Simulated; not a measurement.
## As, first-principles data

As:
```cif
data_As
_chemical_formula_sum 'As1'
_space_group_name_H-M_alt 'P 1'
_space_group_IT_number 1
_cell_length_a 2.87074
_cell_length_b 2.87074
_cell_length_c 2.87074
_cell_angle_alpha 109.471
_cell_angle_beta 109.471
_cell_angle_gamma 109.471
loop_
_space_group_symop_operation_xyz
  'x, y, z'
loop_
_atom_site_label
_atom_site_type_symbol
_atom_site_fract_x
_atom_site_fract_y
_atom_site_fract_z
_atom_site_occupancy
As1 As 0.00000 0.00000 0.00000 1
```

Space group Im-3m (No. 229), bcc (W type); conventional cell a = 3.315 Å, b = 3.315 Å, c = 3.315 Å, α = 90.00°, β = 90.00°, γ = 90.00°.

Method: the unnamed program at the PBEsol level (PAW). The cell and atoms are relaxed at this level. Other levels are named where they apply.

### Cell and energy

- Volume per atom: 18.21 Å³
- Density: 6.83 g/cm³

### Electronic structure

- Electronic character = metallic (no gap)
- Density of states at the Fermi level = 0.52 states/eV per atom (mean over ±0.08 eV)
- Gap with spin–orbit coupling = none (metallic)

### Mechanics

- Bulk modulus (Birch–Murnaghan fit) = 898 kbar
- Pressure derivative B′ = 3.7
- Elastic constants (relaxed ions, GPa) = C11 = 131, C12 = 72.3, C44 = 21.1
- Mechanical stability = stable (all eigenvalues of C positive)
- Hill bulk and shear moduli = 91.9 and 24.1 GPa
- Young's modulus = 66.5 GPa
- Poisson's ratio = 0.38
- Debye temperature from the elastic constants = 240 K

The cell is a constructed one: a structure type filled with these elements; neither database checked (COD, Materials Project) lists it. It is not the phase usual at ambient conditions (space group No. 166). The PBEsol relaxation kept the symmetry of its start; whether a distortion lowers the energy is not shown. As this level gives no gap, shear constants depend on the k-mesh and smearing (Fermi–Dirac, 0.1 eV here). Spin–orbit coupling is left out wherever it is not named.

Potentials: the earlier of the program's two PAW sets. The files were generated under PBE; for other functionals the program regenerates the frozen cores, and for LDA and PBEsol the local potential too.
